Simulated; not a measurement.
Sn3O4 in space group Pbam (No. 55; Sn on 4h, Sn on 2c, O on 4g, O on 4h), PBE in a plane-wave PAW code, all energies at zero smearing, with the estimated change up to a 700 eV cutoff added, with one set of potentials and settings (totals compare only within such a set). Cell of 14 atoms (6 Sn, 8 O): -40684.531 eV.

```tsv
element	reference phase	E (eV/atom)
Sn	Fd-3m, 2 atoms in the cell	-6024.2887
O	C2/m, 4 atoms in the cell, spin-polarised	-565.0042
```

Formation energy per atom, worked out: (-40684.531 − 6×(-6024.2887) − 8×(-565.0042))/14 = -1.340 eV/atom (-129 kJ per mol of atoms), at 0 K, without zero-point energy or fitted corrections.

The start of the workflow was typed in or built on a structure type; neither database checked (COD, Materials Project) lists it. Its standing as an ambient phase is unchecked. Symmetry was held in the PBE relaxation; its stability against distortions is not shown here. The volume moved by 42 % from the start of the relaxation. The references are the lowest solids computed at this level, not always the standard phases (solids in place of the gases). Scalar-relativistic: spin–orbit coupling is off unless named, which matters more the heavier the elements.

Potentials: the earlier of the program's two PAW sets.
